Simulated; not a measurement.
**Is this MgCdSe2 stable against decomposition?**

Method: DFT PBE, scalar-relativistic, plane waves, PAW. All cells share a 420 eV cutoff and Γ-centred k meshes spaced at most about 0.3 Å⁻¹ (about 0.25 or finer for metals, 2π included). No spin polarisation.

The zero of energy is the elements' standard structures at the same level; no fitted shifts are applied.

All energies are static (0 K, no zero-point motion). The reference form of Se is held partly by dispersion forces, which this level lacks.

The competitors are the elements and 15 reference phases of this chemical system (from databases or known types, among them CdSe, CdSe2, Mg15Cd, Mg2Cd, Mg3Cd, Mg5Cd, Mg5Se, Mg7Cd), relaxed at the same level; other known phases may be missing.

The candidate was reached from: random cell.

```cif
data_structure
_symmetry_space_group_name_H-M 'P-6m2'
_symmetry_Int_Tables_number 187
_cell_length_a 4.9619
_cell_length_b 4.9619
_cell_length_c 7.4462
_cell_angle_alpha 90.000
_cell_angle_beta 90.000
_cell_angle_gamma 120.000
_cell_volume 158.77
loop_
_atom_site_label
_atom_site_type_symbol
_atom_site_symmetry_multiplicity
_atom_site_Wyckoff_symbol
_atom_site_fract_x
_atom_site_fract_y
_atom_site_fract_z
_atom_site_occupancy
Mg1 Mg 1 a 0.00000 0.00000 0.00000 1
Cd1 Cd 1 c 0.33333 0.66667 0.00000 1
Se1 Se 2 h 0.33333 0.66667 0.33574 1
```

Problem. Is it stable, and against what?

Solution. Not stable. Its formation energy is 0.330 eV/atom. The lowest competing mixture at this composition is this:

| phase | space group | source | share of atoms | ΔE_f (eV/atom) |
| --- | --- | --- | --- | --- |
| CdSe | F-43m (No. 216) | Materials Project | 0.5000 | -0.633 |
| MgSe | P6_3mc (No. 186) | Materials Project | 0.5000 | -1.261 |

The mixture lies at -0.947 eV/atom, and the candidate lies 1.28 eV/atom above it. The candidate matches no cell in the subsets of the Crystallography Open Database and the Materials Project at hand. A phase this far over the hull is unlikely to be made. It holds Se–Se pairs (shortest 2.45 Å).
